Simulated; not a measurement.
A run. Input:

Input:
```yaml
crystal:
  lattice:
    - [5.9779665676, 0.0, 0.0]
    - [0.0, 5.9779665676, 0.0]
    - [0.0, 0.0, 8.3949093662]
  atoms:
    - { symbol: Mg, position: [0.0, 0.2483483881, 0.0] }
    - { symbol: Mg, position: [0.7516516119, 0.0, 0.25] }
    - { symbol: Mg, position: [0.0, 0.7516516119, 0.5] }
    - { symbol: Mg, position: [0.2483483881, 0.0, 0.75] }
    - { symbol: Mg, position: [0.2520162849, 0.2520162849, 0.375] }
    - { symbol: Mg, position: [0.7479837151, 0.2520162849, 0.625] }
    - { symbol: Mg, position: [0.7479837151, 0.7479837151, 0.875] }
    - { symbol: Mg, position: [0.2520162849, 0.7479837151, 0.125] }
    - { symbol: Ti, position: [0.2366372697, 0.5, 0.75] }
    - { symbol: Ti, position: [0.5, 0.2366372697, 0.0] }
    - { symbol: Ti, position: [0.7633627303, 0.5, 0.25] }
    - { symbol: Ti, position: [0.5, 0.7633627303, 0.5] }
    - { symbol: O, position: [0.0265896557, 0.262715923, 0.7522491507] }
    - { symbol: O, position: [0.737284077, 0.0265896557, 0.0022491507] }
    - { symbol: O, position: [0.9734103443, 0.737284077, 0.2522491507] }
    - { symbol: O, position: [0.262715923, 0.9734103443, 0.5022491507] }
    - { symbol: O, position: [0.0265896557, 0.737284077, 0.7477508493] }
    - { symbol: O, position: [0.737284077, 0.9734103443, 0.4977508493] }
    - { symbol: O, position: [0.9734103443, 0.262715923, 0.2477508493] }
    - { symbol: O, position: [0.262715923, 0.0265896557, 0.9977508493] }
    - { symbol: O, position: [0.260746312, 0.4830612643, 0.983375801] }
    - { symbol: O, position: [0.5169387357, 0.260746312, 0.233375801] }
    - { symbol: O, position: [0.739253688, 0.5169387357, 0.483375801] }
    - { symbol: O, position: [0.4830612643, 0.739253688, 0.733375801] }
    - { symbol: O, position: [0.260746312, 0.5169387357, 0.516624199] }
    - { symbol: O, position: [0.5169387357, 0.739253688, 0.266624199] }
    - { symbol: O, position: [0.739253688, 0.4830612643, 0.016624199] }
    - { symbol: O, position: [0.4830612643, 0.260746312, 0.766624199] }
kpoints:
  mp_grid: { grid: [5, 5, 4] }
  band_path:
    path:
      - [[0.0, 0.0, 0.0], [0.0, 0.5, 0.0], [0.5, 0.5, 0.0], [0.0, 0.0, 0.0], [0.0, 0.0, 0.5], [0.0, 0.5, 0.5], [0.5, 0.5, 0.5], [0.0, 0.0, 0.5]]  # Γ-X-M-Γ-Z-R-A-Z
      - [[0.0, 0.5, 0.0], [0.0, 0.5, 0.5]]  # X-R
      - [[0.5, 0.5, 0.0], [0.5, 0.5, 0.5]]  # M-A
      - [VBM, CBM]
    npoints: 7
hamiltonian:
  xc: r2scan
  pseudopotentials: { kind: paw }
scf:
  n_extra_bands: 40
  convergence: { dr2_threshold: 0.0000000001 }
  occupations: { method: fixed }
checkpoint: { write: static.run }
output:
  forces: true
  stress: true
  eigenvalues: true
  cutoff_correction: 700 eV
  dos:
    e_range: [-15.0, 12.0]
    de: 0.05
    nscf_kmesh: { grid: [7, 7, 5] }
    projected: { site_lists: { cell: [Mg, O, Ti] } }
```

Output (shortened):

```
Pseudopotential: Mg, paw, valence charge 10
Pseudopotential: Ti, paw, valence charge 12
Pseudopotential: O, paw, valence charge 6
Functional definition: r2SCAN
Crystal: 28 atoms, lattice volume = 300.001 Å³
Basis set: ecut = 500 eV, 7635 PW (Γ), exchange–correlation on 180×180×256 points (64 copies of the dense FFT grid, shifted against one another)
Bands: 152, of which v1, the nominal top of the filled ones, is band 112 counted from 1 (111 counted from 0)
Symmetry: 8 space group operations
Space group: P4122 (ITA 91), of the structure as read, at distance tolerance 6.7e-5 Å
k-points: 18 of 100 (time reversal used)
SCF iter   1: F=—  HF=-34572.454224 eV  |F-HF|=—  |Δ(HF+E_count)|=         —  Δρ=1.91e-2  dr2=1.40e0  dr2_τ=1.38e0  ethr=1.77e-3  ⟨swp⟩=4.1  Hψ=9106  notcnv=0  defer=617
preconditioner: auto → Resta (q_TF=auto, 2.599 Å⁻¹)
SCF iter   2: F=—  HF=-34572.989328 eV  |F-HF|=—  |Δ(HF+E_count)|=   5.35e-1  Δρ=8.93e-3  dr2=1.36e-1  dr2_τ=5.98e-2  ethr=6.24e-4  ⟨swp⟩=2.0  Hψ=4662  notcnv=0  defer=611
SCF iter   3: F=—  HF=-34572.976455 eV  |F-HF|=—  |Δ(HF+E_count)|=   1.29e-2  Δρ=3.53e-3  dr2=2.02e-2  dr2_τ=1.65e-3  ethr=6.06e-5  ⟨swp⟩=2.0  Hψ=3176  notcnv=0  defer=619
SCF iter   4: F=—  HF=-34572.976796 eV  |F-HF|=—  |Δ(HF+E_count)|=   3.41e-4  Δρ=1.23e-3  dr2=2.82e-3  dr2_τ=4.87e-4  ethr=9.00e-6  ⟨swp⟩=2.0  Hψ=3189  notcnv=0  defer=683
SCF iter   5: F=—  HF=-34572.976516 eV  |F-HF|=—  |Δ(HF+E_count)|=   2.79e-4  Δρ=2.58e-4  dr2=1.67e-4  dr2_τ=2.37e-5  ethr=1.26e-6  ⟨swp⟩=2.0  Hψ=3156  notcnv=0  defer=684
SCF iter   6: F=—  HF=-34572.976505 eV  |F-HF|=—  |Δ(HF+E_count)|=   1.17e-5  Δρ=9.96e-5  dr2=2.52e-5  dr2_τ=4.17e-6  ethr=7.46e-8  ⟨swp⟩=2.0  Hψ=3367  notcnv=0  defer=576
SCF iter   7: F=—  HF=-34572.976514 eV  |F-HF|=—  |Δ(HF+E_count)|=   9.06e-6  Δρ=2.80e-5  dr2=2.43e-6  dr2_τ=1.74e-7  ethr=1.13e-8  ⟨swp⟩=2.0  Hψ=3362  notcnv=0  defer=576
SCF iter   8: F=—  HF=-34572.976573 eV  |F-HF|=—  |Δ(HF+E_count)|=   5.87e-5  Δρ=5.89e-6  dr2=1.15e-7  dr2_τ=8.87e-9  ethr=1.08e-9  ⟨swp⟩=2.3  Hψ=4110  notcnv=0  defer=576
SCF iter  11: F=-34572.976573 eV  HF=-34572.976573 eV  |F-HF|=1.46e-11  |Δ(HF+E_count)|=  2.18e-11  Δρ=6.26e-8  dr2=8.66e-12  dr2_τ=8.31e-13  ethr=1.00e-12  ⟨swp⟩=11.7  Hψ=14541  notcnv=0
SCF 1 converged in 11 iterations: F = -34572.976573 eV  dr2 = 8.66e-12
NSCF: frozen V_eff on 40 k-points
NSCF: frozen V_eff on 40 k-points
NSCF: frozen V_eff on 40 k-points
NSCF: frozen V_eff on 26 k-points
NSCF: frozen V_eff on 5 k-points
NSCF: frozen V_eff on 22 k-points
NSCF: frozen V_eff on 22 k-points
NSCF: frozen V_eff on 7 k-points
NSCF: frozen V_eff on 74 k-points
NSCF: frozen V_eff on 30 k-points
SCF converged after 11 iterations
Free energy (F): -34572.976573 eV
Harris-Foulkes:  -34572.976573 eV  (|F-HF|=1.46e-11)
Internal energy: -34572.976573 eV  (E = F + TS)
E sigma→0 (E₀):  -34572.976573 eV
Estimated correction to a cutoff of 700 eV: -0.083585 eV
Fermi energy:    6.610465 eV
--- Per-component energies (eV) ---
  E_band       = -3615.980429
  E_kinetic    = 4554.136525
  E_local      = -20961.791539  (includes V_loc(G=0)·N_el)
  E_nonlocal   = 1525.501469
  E_hartree    = 7654.061466
  E_xc         = -1789.381211
  E_vxc        = -2576.759150  (∫ρ·V_xc dr)
  E_paw        = -9144.376018  (= ΣΔE_a)
  E_vpaw       = -1634.689159  (= ΣTr[D̂ρ^β])
  E_aug_tail   = 0.016691  (compensation charges beyond the density's cutoff)
  E_vtau       = 169.481849  (kinetic-family band-sum trace: ∫τ·v_τ [+ j·A + Jᵃ·Aᵃ] dr)
  E_ewald      = -16409.409407
  E_core_change = -1.734548  (= ΣΔE_core)
  E_smearing   =  0.000000  (= −TS)
  E_closure    = 0.000000  (closes the sum)
  Σ components = -34572.976573   (vs F -34572.976573, Δ=0.00e0)
  [band-id]    e_kinetic+e_local+e_nonlocal+2·e_hartree+e_vxc+e_vpaw+e_augmentation_tail+e_vtau = -3615.980382   (vs E_band -3615.980429, Δ=4.70e-5)
--- Forces (eV/Å), atoms counted from 1 ---
  atom   1  Mg     0.00000000     0.00756292     0.00000000
  atom   2  Mg    -0.00756292     0.00000000     0.00000000
  atom   3  Mg     0.00000000    -0.00756292     0.00000000
  atom   4  Mg     0.00756292     0.00000000     0.00000000
  atom   5  Mg     0.00381733     0.00381733     0.00000000
  atom   6  Mg    -0.00381733     0.00381733     0.00000000
  atom   7  Mg    -0.00381733    -0.00381733     0.00000000
  atom   8  Mg     0.00381733    -0.00381733     0.00000000
  atom   9  Ti    -0.00761130     0.00000000     0.00000000
  atom  10  Ti     0.00000000    -0.00761130     0.00000000
  atom  11  Ti     0.00761130     0.00000000     0.00000000
  atom  12  Ti     0.00000000     0.00761130     0.00000000
  atom  13  O     -0.00130195    -0.00393936     0.00044439
  atom  14  O      0.00393936    -0.00130195     0.00044439
  atom  15  O      0.00130195     0.00393936     0.00044439
  atom  16  O     -0.00393936     0.00130195     0.00044439
  atom  17  O     -0.00130195     0.00393936    -0.00044439
  atom  18  O      0.00393936     0.00130195    -0.00044439
  atom  19  O      0.00130195    -0.00393936    -0.00044439
  atom  20  O     -0.00393936    -0.00130195    -0.00044439
  atom  21  O     -0.00644646     0.00369213     0.00238696
  atom  22  O     -0.00369213    -0.00644646     0.00238696
  atom  23  O      0.00644646    -0.00369213     0.00238696
  atom  24  O      0.00369213     0.00644646     0.00238696
  atom  25  O     -0.00644646    -0.00369213    -0.00238696
  atom  26  O     -0.00369213     0.00644646    -0.00238696
  atom  27  O      0.00644646     0.00369213    -0.00238696
  atom  28  O      0.00369213    -0.00644646    -0.00238696
  max |Σ_I F_I| component: 1.47e-17 eV/Å
--- Stress (GPa, compression-positive) ---
        0.027684       0.000000       0.000000
        0.000000       0.027684       0.000000
        0.000000       0.000000       0.018670
  P = ⅓ Tr σ = 0.0247 GPa (0.247 kbar)
--- Band table (eV; the first three rows and the last of 18) ---
  k-point 0: bands = ["-68.1813", "-68.1813", "-68.1813", "-68.1812", "-67.9685", "-67.9670", "-67.9670", "-67.9656", "-51.4652", "-51.4520", "-51.4520", "-51.4388", "-33.3028", "-33.3020", "-33.3020", "-33.3013", "-33.2966", "-33.2956", "-33.2956", …
  k-point 1: bands = ["-68.1813", "-68.1813", "-68.1812", "-68.1812", "-67.9683", "-67.9676", "-67.9665", "-67.9657", "-51.4642", "-51.4570", "-51.4469", "-51.4398", "-33.3027", "-33.3024", "-33.3017", "-33.3014", "-33.2966", "-33.2960", "-33.2952", …
  k-point 2: bands = ["-68.1813", "-68.1813", "-68.1812", "-68.1812", "-67.9680", "-67.9680", "-67.9660", "-67.9660", "-51.4613", "-51.4613", "-51.4426", "-51.4426", "-33.3026", "-33.3026", "-33.3015", "-33.3015", "-33.2964", "-33.2964", "-33.2948", …
  k-point 17: bands = ["-68.1813", "-68.1813", "-68.1812", "-68.1812", "-67.9680", "-67.9680", "-67.9660", "-67.9660", "-51.4613", "-51.4613", "-51.4427", "-51.4427", "-33.3028", "-33.3028", "-33.3015", "-33.3015", "-33.2956", "-33.2956", "-33.2952", …
```

Cost: very roughly 30 core-minutes on shared cores.

Space group P4_122. The first step of the workflow began from a Materials Project structure, measured or hypothetical; the Crystallography Open Database copy checked does not list it. Its standing as an ambient phase is unchecked. The cell was relaxed with r²SCAN under the symmetry of its start; whether a distortion lowers the energy is not shown. No spin polarisation was allowed.

Potentials: the later of the program's two PAW sets.

The program is a plane-wave DFT code.
